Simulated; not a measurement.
RuO₂ (rutile, P4_2/mnm) at seven volumes, PBEsol (plane waves, PAW), shape and atoms relaxed at each. One row is withheld.

```tsv
V (Å³/atom)	P (GPa)
9.359	?
9.668	19.86
9.976	9.10
10.285	-0.01
10.594	-7.70
10.902	-14.14
11.211	-19.52
```

Q: Fit the shown pressures and predict the withheld one.

A: P = (3/2)B₀(x^(7/2) − x^(5/2))[1 + (3/4)(B′ − 4)(x − 1)] with x = (V₀/V)^(2/3). Least squares on the six rows gives V₀ = 10.284 Å³/atom, B₀ = 278 GPa, B′ = 4.75. At V = 9.359, x = 1.0648 and P = 32.80 GPa. The run itself gave 32.56 GPa.

The PBEsol relaxation kept the symmetry of its start; of distortions, only those at the zone centre were tested. The run is not spin-polarised.

Potentials: the earlier of the program's two PAW sets. The files were generated under PBE; for other functionals the program regenerates the frozen cores, and for LDA and PBEsol the local potential too.
